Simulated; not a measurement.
Bulk modulus by a P(V) fit from LDA minus that from r²SCAN (% of the latter), each on its own relaxed cell (plane waves, PAW; no spin–orbit coupling, no Hubbard U), over 17 phases of the class «elements»: what sign and size do you expect?

Mean 15 %, median 8 %, mean absolute 15 %; eight in ten lie between 2 and 20 %, and 94 % are above zero.

Some cases that may be named, with their rank among the 17 from the lowest: Si, P6_3/mmc (Si on 4f) 0 % (rank 1); Mg, 9R (Sm type) 0 % (rank 2); Ti, P6/mmm (Ti on 1a, Ti on 2d) 8 % (rank 9); Sc, P6_222 (Sc on 3c) 8 % (rank 10); Y, fcc (Cu type) 20 % (rank 16); I, molecular I2 type 106 % (rank 17).

The phases are those computed here (of each formula those with measured values and the lowest at some level), not a balanced benchmark, and neither functional is the truth. Pairs that end in unlike spin orders or unlike minima (c/a over 6 % apart, 30 % for weakly bound crystals), magnets with 4f shells, solids of gases and phases set aside for tests are left out.

1 are weakly bound layers, chains or molecules.

Built on a structure type that need not be the filed one of that space group: Y, fcc (Cu type). Not the usual ambient phase: Si, P6_3/mmc (Si on 4f); Mg, 9R (Sm type); Ti, P6/mmm (Ti on 1a, Ti on 2d); Sc, P6_222 (Sc on 3c); Y, fcc (Cu type). Weakly bound layers, chains or molecules computed without a dispersion correction, so cells and soft constants are ill determined: I, molecular I2 type with LDA; I, molecular I2 type with r²SCAN. Unstable at this level: Sc, P6_222 (Sc on 3c) with LDA; Sc, P6_222 (Sc on 3c) with r²SCAN. All cells were relaxed under the symmetry of their starts (and spin orders); stability against distortions was not tested throughout. Named crystals with no word on spin ran without spin polarisation. Spin–orbit coupling is left out wherever it is not named.

Potentials: the later of the program's two PAW sets.

The program is a plane-wave DFT code.
